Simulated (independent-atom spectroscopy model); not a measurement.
**Li₄TiFe₃O₈: X-ray fluorescence**

Material: Li₄TiFe₃O₈, density 4.055 g/cm³ (from a DFT-relaxed cell). Calculated with the Sherman equation for a thick sample under monochromatic light: primary fluorescence only, ideal detector. Only a fixed set of main lines is modelled (Kα, Kβ; from Sc Lℓ, Lη, Lα, Lβ1-4,6,15, Lγ1-3; from Gd Mα and Mβ, which are rough), and Siegbahn partners within 80 eV are merged at their weighted mean. Lines under 1 keV or 0.3 % are left out.

Input settings:

```yaml
task: "xrf"
elements: ["Li", "Ti", "Fe", "O"]
counts: [4, 1, 3, 8]
density: 4.055   # g/cm^3
photon_energy: 30.0   # keV
incidence_angle: 60   # deg
take_off_angle: 40   # deg
```

Conditions: 30 keV photons, incidence 60°, take-off 40° from the surface.

```
energy (keV)  assignment  relative intensity  depth (μm)
       4.509    Ti Kα1,2                 7.9          13
       4.932    Ti Kβ1,3                 1.3          16
       6.400    Fe Kα1,2               100.0          18
       7.058    Fe Kβ1,3                17.3          23
```

The depth is the 1/e sampling depth of each line in this geometry.

No peak is listed for Li, O: its lines are not excited, lie outside the range or fall under the cut.
